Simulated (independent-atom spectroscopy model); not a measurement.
# CuHOF: microprobe k-ratios

Material: CuHOF, density 4.185 g/cm³ (from a cell in the Crystallography Open Database). Simulated microprobe data: single-scattering Monte Carlo (8000 tracks, Dirac elastic cross sections, Joy-Luo stopping), k-ratios against notional pure-element standards, absorption on the way out, no fluorescence or Coster-Kronig feeding. H to Be give no line. Absorption of lines under 1 keV comes from tables that are poor there, so their k-ratios are uncertain by tens of per cent; lines near an edge of the matrix are ill-defined too.

Beam 20 keV at normal incidence, take-off angle 52.5°.

```tsv
line	mass share (%)	k-ratio	k / mass fraction	escaping fraction	mean depth (nm)
Cu Kα	63.8	0.581	0.91	0.99	510
O Kα	16.1	0.102	0.63	0.33	750
F Kα	19.1	0.0983	0.52	0.32	740
```

Run: 0.55 s of CPU time on 1 thread of Intel(R) Xeon(R) Processor @ 2.60GHz (shared host), peak memory 0.87 GiB. The time includes the standards where they had not yet been cached.
